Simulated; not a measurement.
Computed properties of Sc₂InC

Sc$_{2}$InC:
```xyz
8
Lattice="3.3454 0.0000 0.0000 -1.6727 2.8972 0.0000 0.0000 0.0000 15.3176" Properties=species:S:1:pos:R:3 pbc="T T T"
Sc     1.6727     0.9657     8.8825
Sc     0.0000     1.9314     6.4351
Sc     0.0000     1.9314     1.2237
Sc     1.6727     0.9657    14.0940
In     1.6727     0.9657     3.8294
In     0.0000     1.9314    11.4882
C      0.0000     0.0000     7.6588
C      0.0000     0.0000     0.0000
```

Space group P6_3/mmc (No. 194); conventional cell a = 3.3454 Å, b = 3.3454 Å, c = 15.3176 Å, α = 90.00°, β = 90.00°, γ = 120.00°.

Method: r²SCAN in a plane-wave PAW code. Structure relaxed to zero pressure with the same functional. Other levels are named where they apply.

Cell and energy:

- Volume per atom: 18.56 Å³
- Density: 4.85 g/cm³
- Formation energy from the elements (no fitted shifts): -0.70 eV/atom

Electronic structure:

Electronic character: metallic (no gap)
Density of states at the Fermi level: 0.26 states/eV per atom (mean over ±0.08 eV)
Gap with spin–orbit coupling: none (metallic)

Mechanics:

- Bulk modulus (Birch–Murnaghan fit) = 89.5 GPa
- Pressure derivative B′ = 4.3
- Elastic constants (relaxed ions, GPa) = C11 = 187, C12 = 58.4, C13 = 31.7, C33 = 187, C44 = 47.4
- Mechanical stability = stable (all eigenvalues of C positive)
- Hill bulk and shear moduli = 89.4 and 59.9 GPa
- Young's modulus = 147 GPa
- Poisson's ratio = 0.23
- Debye temperature from the elastic constants = 437 K

Phonons:

- Highest zone-centre frequency: 539 cm^-1
- Zone-centre stability: no imaginary mode at Γ

The first step of the workflow began from a Materials Project structure, measured or hypothetical; the Crystallography Open Database copy checked does not list it. Its standing as an ambient phase is unchecked. The r²SCAN relaxation kept the symmetry of its start. The run is not spin-polarised. As this level gives no gap, shear constants depend on the k-mesh and smearing (Fermi–Dirac, 0.1 eV here). As this level gives no gap, phonon frequencies hold no LO–TO term and depend on the k-mesh and smearing (Fermi–Dirac, 0.1 eV here). The references are the lowest solids computed at this level, not always the standard phases. Scalar-relativistic: spin–orbit coupling is off unless named, which matters more the heavier the elements.

Potentials: the later of the program's two PAW sets.
